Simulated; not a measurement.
H in space group P6_3/mmc (No. 194; H on 4f) is relaxed with PBE in a plane-wave PAW code. What lattice parameters of the conventional cell result?

a = 3.883 Å, c = 5.105 Å.

Give the free coordinates with the occupied sites.

In one choice of origin and axes:

| atom | site | symmetry | x | y | z |
|---|---|---|---|---|---|
| H | 4f | 3m. | 0.3333 | 0.6667 | 0.1765 |

Is it a metal or does it have a gap at this level?

A gap of 9.32 eV, direct.

The cell was relaxed with PBE under the symmetry of its start. The substance is a gas or liquid at ambient conditions; this is its low-temperature solid. A crystal of weakly bound units computed without a dispersion correction: the cell and the soft elastic constants depend strongly on that.

Potentials: the later of the program's two PAW sets.
